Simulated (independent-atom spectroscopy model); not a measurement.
**Angle-resolved photoemission from 4.8 nm InSb on MgO**

Simulated: angle-resolved photoelectron peak ratio of a uniform film on a substrate, with effective attenuation lengths from TPP-2M inelastic mean free paths (nominal band gaps) corrected for elastic scattering by the single-scattering albedo, Dirac-Hartree-Slater cross sections, magic-angle geometry in the dipole approximation. Angles are from the surface normal. Film InSb (5.6 g/cm³) on MgO (3.58 g/cm³), photon energy 5414.7 eV, peaks Sb 2p3/2 (film) and Mg 1s (substrate).

Attenuation lengths: 2.48 nm for the film peak in the film, 6.90 nm for the substrate peak in the film and 7.19 nm in the substrate.

The ratio is R = R∞·[1 − exp(−d/(L_f cos θ))]/exp(−d/(L_s cos θ)), with L_f and L_s the first two lengths and R∞ = 1.174 the ratio of the bulk signals, which holds the third.

| emission angle (°) | film/substrate ratio |
| --- | --- |
| 0 | 2.02 |
| 10 | 2.05 |
| 20 | 2.15 |
| 30 | 2.34 |
| 40 | 2.68 |
| 45 | 2.94 |
| 50 | 3.29 |
| 55 | 3.81 |
